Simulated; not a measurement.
## Energy ranking of SmF₃ structures

These are results of an electronic-structure code, DFT PBE, scalar-relativistic, plane waves, PAW, and for the lanthanide a 4f-in-core norm-conserving potential, not measurements. All cells share a 690 eV cutoff and Γ-centred k meshes spaced at most about 0.3 Å⁻¹ (2π included). No spin polarisation.

Energies over the elements count from the elements' standard structures at the same level (F₂ as a molecule), with no fitted energy shifts.

All energies are static (0 K, no zero-point motion). Larger cells and other orderings weren't all tried, so the list isn't exhaustive. Weakly bound directions are ill-defined at this level, which has no dispersion term (Cmmm), and this can change margins and order among such cells. Kohn–Sham gaps at this level usually fall short of measured ones.

Invented guesses and database cells were relaxed alike, and ends that match in structure were merged. ΔE counts from the first row. Coordination counts F atoms around Sm (those within 1.25 times the shortest such distance or 1.15 times the sum of covalent radii, 1.27 where that leaves under three; a plus sign parts nearer from farther groups). The ends were matched against large subsets of the Crystallography Open Database and the Materials Project, so a missing match doesn't prove that a structure is unreported.

| # | reached from | type and space group | atoms | Å³/atom | coordination | ΔE (meV/atom) | gap on mesh (eV) | in databases |
| --- | --- | --- | --- | --- | --- | --- | --- | --- |
| 1 | a cell as deposited in COD | Pnma (No. 62) | 16 | 13.1 | Sm 9 | 0 | 7.78 | COD |
| 2 | GaF3 type (R-3c), changed on relaxing | ReO3, Pm-3m (No. 221) | 4 | 22.8 | Sm 6 | 53 | 7.04 | no match |
| 3 | random cell | Cmmm (No. 65) | 4 | 24.7 | Sm 6 | 161 | 6.82 | no match |
| 4 | a cell as deposited in COD (its symmetry changed) | P6_3/mcm (No. 193) | 24 | 12.4 | Sm 10+2 | 213 | 5.50 | COD, symmetry changed |

The lowest: Space group Pnma (No. 62), orthorhombic, a = 6.632 Å, b = 7.074 Å, c = 4.473 Å. Around Sm lie 9 F at 2.37–2.54 Å; F on a site of symmetry m is surrounded by 3 Sm at 2.37–2.54 Å, 2 F at 2.64 Å, 6 F at 2.85–2.89 Å and 2 F at 3.05 Å; F on a site of symmetry 1 has 3 Sm at 2.37 Å, 5 F at 2.58–2.67 Å, 3 F at 2.85–2.89 Å and 1 F at 3.05 Å. Its energy over the elements is −4.108 eV/atom. It is a structure that the Crystallography Open Database (COD) lists.

```cif
data_structure
_symmetry_space_group_name_H-M 'Pnma'
_symmetry_Int_Tables_number 62
_cell_length_a 6.6322
_cell_length_b 7.0743
_cell_length_c 4.4731
_cell_angle_alpha 90.000
_cell_angle_beta 90.000
_cell_angle_gamma 90.000
_cell_volume 209.87
loop_
_atom_site_label
_atom_site_type_symbol
_atom_site_symmetry_multiplicity
_atom_site_Wyckoff_symbol
_atom_site_fract_x
_atom_site_fract_y
_atom_site_fract_z
_atom_site_occupancy
Sm1 Sm 4 c 0.63173 0.75000 0.93666 1
F1 F 4 c 0.97912 0.75000 0.08303 1
F2 F 8 d 0.16388 0.06390 0.38321 1
```

The second: Space group Pm-3m (No. 221), cubic, a = 4.502 Å. Sm is surrounded by 6 F at 2.25 Å; F has 2 Sm at 2.25 Å. Counting F atoms around Sm, the first has Sm 9 and the second has Sm 6. Cells relaxed within their symmetry can be saddle points.

```
Sm F
1.0
     4.50224    0.00000    0.00000
     0.00000    4.50224    0.00000
     0.00000    0.00000    4.50224
Sm F
1 3
Direct
  0.00000 0.00000 0.00000
  0.50000 0.00000 0.00000
  0.00000 0.50000 0.00000
  0.00000 0.00000 0.50000
```

Some structure types and database cells were kept out of the candidates from the start, so a known form may be missing.

The lanthanide is trivalent by construction, without f bands, f moments or other valences. The reference runs of the other elements, and any phases without the lanthanide, used 420 eV, which shifts energies against them by under 10 meV/atom. The lanthanide's reference is the lowest of its hcp, dhcp and fcc cells.
